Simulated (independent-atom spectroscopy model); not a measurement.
## X-ray reflectivity of In₂O₃ / Si

Model calculation of the specular X-ray reflectivity by Parratt recursion with Névot-Croce roughness and Henke factors; no beam divergence or background; θ is the grazing angle of incidence, not 2θ. Photon energy 8047.8 eV; layers from the top.

| layer | density (g/cm³) | thickness (nm) | roughness of its top (nm) |
| --- | --- | --- | --- |
| In₂O₃ | 7.07 | 3.51 | 0.67 |
| Si | 2.33 | substrate | 0.27 |

```csv
θ (°),log₁₀ R
0.1,-0.02
0.15,-0.04
0.2,-0.07
0.25,-0.41
0.3,-0.66
0.35,-0.85
0.4,-1.01
0.45,-1.17
0.5,-1.32
0.55,-1.46
0.6,-1.61
0.65,-1.76
0.7,-1.91
0.75,-2.06
0.8,-2.22
0.85,-2.39
0.9,-2.58
0.95,-2.77
1,-2.98
1.05,-3.22
1.1,-3.49
1.15,-3.81
1.2,-4.22
1.25,-4.78
1.3,-5.55
1.35,-5.23
1.4,-4.77
1.45,-4.51
1.5,-4.37
1.55,-4.28
1.6,-4.23
1.65,-4.22
1.7,-4.22
1.75,-4.25
1.8,-4.29
1.85,-4.34
1.9,-4.41
1.95,-4.48
2,-4.57
2.05,-4.66
```

The reflectivity stays below one half from 0.25° on. Away from its ends the grid shows 1 minimum deeper than 0.02 in log₁₀ R, and log₁₀ R is -4.7 at 2.05°.
